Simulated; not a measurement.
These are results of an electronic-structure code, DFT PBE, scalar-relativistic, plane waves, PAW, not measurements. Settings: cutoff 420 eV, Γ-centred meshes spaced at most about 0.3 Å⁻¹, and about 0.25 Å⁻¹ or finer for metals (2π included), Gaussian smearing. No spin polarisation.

Temperature and zero-point effects are left out.

Two forms of CsHgS were relaxed alike.

A.

```yaml
crystal:
  lattice:
    - [5.31685, 0.00000, 0.00000]
    - [0.00000, 5.31685, 0.00000]
    - [0.00000, 0.00000, 5.05455]
  atoms:
    - { symbol: Cs, position: [0.00000, 0.00000, 0.50000] }
    - { symbol: Hg, position: [0.50000, 0.50000, 0.50000] }
    - { symbol: S, position: [0.50000, 0.50000, 0.00000] }
```

B.

```yaml
crystal:
  lattice:
    - [4.91207, 0.00000, 0.00000]
    - [-2.45603, 4.25398, 0.00000]
    - [0.00000, 0.00000, 5.20019]
  atoms:
    - { symbol: Cs, position: [0.00000, 0.00000, 0.00000] }
    - { symbol: Hg, position: [0.66667, 0.33333, 0.50000] }
    - { symbol: S, position: [0.33333, 0.66667, 0.50000] }
```

Task: Which form is favoured at zero pressure, and by what margin per atom?

Result: B is lower, by 52 meV/atom. A has space group P4/mmm (No. 123), 47.6 Å³/atom and no gap on its mesh; B has space group P-6m2 (No. 187), 36.2 Å³/atom and no gap. Counting S atoms around Cs and Hg (those within 1.25 times the shortest such distance or 1.15 times the sum of covalent radii; the shortest distance is added where it is long for a bond), A has Cs 8 from 4.5 Å, Hg 2 and B has Cs 6, Hg 3 from 2.8 Å. The denser one is the lower, and pressure would at first widen the difference. In A, Cs has 4 Hg at 3.76 Å, 8 S at 4.53 Å and 6 Cs at 5.05–5.32 Å; Hg has 2 S at 2.53 Å and 4 Cs at 3.76 Å; S is surrounded by 2 Hg at 2.53 Å. In B, Cs is surrounded by 6 Hg at 3.85 Å, 6 S at 3.85 Å and 8 Cs at 4.91–5.20 Å; around Hg lie 3 S at 2.84 Å and 6 Cs at 3.85 Å; S is surrounded by 3 Hg at 2.84 Å and 6 Cs at 3.85 Å. Both come from invented guesses.

Spin–orbit coupling, which can matter for Hg, is left out. In P4/mmm, P-6m2 an odd number of electrons in the primitive cell allows no gap without spin; a larger cell or a magnetic state could open one. A magnetic state wasn't ruled out in cells without spin, among them P4/mmm, P-6m2. Cells relaxed within their symmetry can be saddle points.
